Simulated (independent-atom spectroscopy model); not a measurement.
# BaTeMo₂O₉: photoelectron survey

Material: BaTeMo₂O₉, density 5.119 g/cm³ (from a DFT-relaxed cell). Peak areas are calculated for a homogeneous solid (computed cross sections, dipole angular factors, TPP-2M paths, tabulated binding energies of the elements, no chemical shifts). The TPP-2M gap parameter is set to 0, which shortens the paths if the solid is an insulator. Listed are full shells bound by more than 14 eV, with kinetic energy above 150 eV and area above 1 % of the strongest (a doublet is listed only if both partners pass the cuts on binding and kinetic energy, and then whole if its stronger partner passes 1 %); Auger lines and the 2s levels of N, O and F are left out, and shallow levels are bands in real solids.

Conditions: photon energy 1486.7 eV, 45° between source and analyser.

| binding energy (eV) | assignment | relative intensity |
| --- | --- | --- |
| 14.8 | Ba 5p3/2 | 2.2 |
| 17.0 | Ba 5p1/2 | 1.1 |
| 30.3 | Ba 5s | 1.1 |
| 35.5 | Mo 4p3/2 | 9.5 |
| 37.6 | Mo 4p1/2 | 4.9 |
| 40.4 | Te 4d5/2 | 12.4 |
| 41.9 | Te 4d3/2 | 8.6 |
| 63.2 | Mo 4s | 4.6 |
| 89.9 | Ba 4d5/2 | 19.5 |
| 92.6 | Ba 4d3/2 | 13.5 |
| 103.3 | Te 4p | 16.4 |
| 169.4 | Te 4s | 4.4 |
| 178.6 | Ba 4p3/2 | 13.8 |
| 192.0 | Ba 4p1/2 | 6.7 |
| 227.9 | Mo 3d5/2 | 59.2 |
| 231.1 | Mo 3d3/2 | 40.6 |
| 253.5 | Ba 4s | 5.3 |
| 394.0 | Mo 3p3/2 | 53.8 |
| 411.6 | Mo 3p1/2 | 27.2 |
| 506.3 | Mo 3s | 18.7 |
| 532.0 | O 1s | 100.0 |
| 573.0 | Te 3d5/2 | 74.2 |
| 583.4 | Te 3d3/2 | 50.9 |
| 780.5 | Ba 3d5/2 | 88.7 |
| 795.7 | Ba 3d3/2 | 60.5 |
| 820.8 | Te 3p3/2 | 32.7 |
| 870.8 | Te 3p1/2 | 14.9 |
| 1006.0 | Te 3s | 8.3 |
| 1063.0 | Ba 3p3/2 | 28.2 |
| 1137.0 | Ba 3p1/2 | 11.5 |
| 1293.0 | Ba 3s | 5.3 |

Question: How do the shares of the listed intensity compare with the atomic fractions?

Answer: Ba: 32.2 % of the intensity, 7.7 % of the atoms; Te: 27.9 % of the intensity, 7.7 % of the atoms; Mo: 27.3 % of the intensity, 15.4 % of the atoms; O: 12.5 % of the intensity, 69.2 % of the atoms. Subshell cross sections and mean free paths differ from peak to peak.
